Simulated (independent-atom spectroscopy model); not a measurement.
Calculated thin-foil intensities (RBEB ionisation, xraylib yields and rates) for an ideal detector. Only a fixed set of main lines is modelled (Kα, Kβ; from Sc Lℓ, Lη, Lα, Lβ1-4,6,15, Lγ1-3; from Gd Mα and Mβ, which are rough), and Siegbahn partners within 80 eV are merged at their weighted mean. Lines under 0.5 % are left out. Conditions: 200 keV beam, spectrum up to 20 keV.

**Question.** Every element of the compound shows at least one peak. Which elements are present, and in what ratio?

```csv
energy (keV),relative intensity
0.743,3.7
0.760,0.94
0.851,49.8
0.868,13.7
0.940,2.7
2.905,2.1
2.996,100.0
3.112,0.63
3.147,58.5
3.286,55.6
3.487,21.8
3.559,5.6
3.714,6.1
3.922,2.4
4.160,1.1
7.472,53.3
8.265,7.2
11.118,2.9
12.809,4.9
12.968,43.3
14.970,0.73
15.619,9.9
15.641,2.1
16.202,15.4
16.426,1.9
18.980,3.4
19.304,0.56
19.505,0.58
```

In this model the signal per atom, relative to the largest, is 0.533 for the peak at 7.472, 0.556 for the peak at 3.286, 1.00 for the peak at 2.996.

**Answer.** ThInNi. Assignments: 0.743 Ni Lℓ, 0.760 Ni Lη, 0.851 Ni Lα1,2, 0.868 Ni Lβ1, 0.940 Ni Lβ3,4, 2.905 In Lℓ, 2.996 Th Mα1,2, 3.112 In Lη, 3.147 Th Mβ, 3.286 In Lα1,2, 3.487 In Lβ1, 3.559 In Lβ3,4, 3.714 In Lβ2,15, 3.922 In Lγ1, 4.160 In Lγ2,3, 7.472 Ni Kα1,2, 8.265 Ni Kβ1,3, 11.118 Th Lℓ, 12.809 Th Lα2, 12.968 Th Lα1, 14.970 Th Lβ6, 15.619 Th Lβ2,15, 15.641 Th Lβ4, 16.202 Th Lβ1, 16.426 Th Lβ3, 18.980 Th Lγ1, 19.304 Th Lγ2, 19.505 Th Lγ3. Intensity over signal per atom gives Ni 53.3/0.533 ≈ 100, In 55.6/0.556 ≈ 100, Th 100.0/1.00 ≈ 100, in the ratio 1 : 1 : 1.
